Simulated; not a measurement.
Crystals of one structure type (zinc blende) and one family of elements, relaxed and computed with an electronic-structure code at the r²SCAN level (PAW).

| crystal | V (Å³/atom) | highest Γ mode, no LO–TO term (cm⁻¹) |
|---|---|---|
| BN | 5.87 | 1042 |
| AlN | 10.43 | 664 |
| GaN | 11.38 | 545 |
| BP | 11.67 | 819 |
| GaAs | 22.73 | ? |
| InP | 25.77 | 296 |
| GaSb | 28.83 | 223 |

### Question
Fit a straight line to ln ω against ln V and predict the withheld value.

### Answer
Least squares on the 6 shown rows: ln ω = -0.95 × ln V + (8.731), with a scatter of 15 %. For GaAs this gives 318. The run itself gave 265, below the line by slightly more than the scatter.

All cells were relaxed under the symmetry of their starts (and spin orders); stability against distortions was not tested throughout. Spin–orbit coupling is left out wherever it is not named.

Potentials: the earlier of the program's two PAW sets.
